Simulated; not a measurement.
CaO in space group P6_3/mmc (No. 194; Ca on 2d, O on 2c) under volume change, PBEsol (plane waves, PAW), shape and atoms relaxed at each volume.

| V (Å³/atom) | E − E(relaxed) (meV/atom) | P (GPa) | gap on the k-mesh (eV) |
|---|---|---|---|
| 14.626 | (withheld) | (withheld) | (withheld) |
| 15.108 | 18.7 | 6.55 | 3.36 |
| 15.590 | 4.4 | 3.02 | 3.25 |
| 16.072 | 0.0 | 0.00 | 3.14 |
| 16.554 | 3.9 | -2.57 | 3.03 |
| 17.037 | (withheld) | (withheld) | (withheld) |
| 17.519 | 32.3 | -6.63 | 2.82 |

### Question
Complete the blanks.

### Answer

- 14.626, E − E(relaxed) (meV/atom): 44.5
- 14.626, P (GPa): 10.70
- 14.626, gap on the k-mesh (eV): 3.49
- 17.037, E − E(relaxed) (meV/atom): 15.0
- 17.037, P (GPa): -4.76
- 17.037, gap on the k-mesh (eV): 2.92

### Question
What does a third-order Birch–Murnaghan fit give for V₀, B₀ and B′?

### Answer
V₀ = 16.07 Å³/atom, B₀ = 92.6 GPa, B′ = 4.3.

### Question
How does the gap respond to pressure near equilibrium?

### Answer
dE_g/d ln V ≈ -3.7 eV, so dE_g/dP = −(dE_g/d ln V)/B₀ ≈ 40 meV/GPa (for the gap sampled on this mesh).

The start of the workflow was typed in or built on a structure type; the Crystallography Open Database copy checked does not list it. It is not the phase usual at ambient conditions (space group No. 225). Symmetry was held in the PBEsol relaxation; of distortions, only those at the zone centre were tested.

Potentials: the later of the program's two PAW sets.
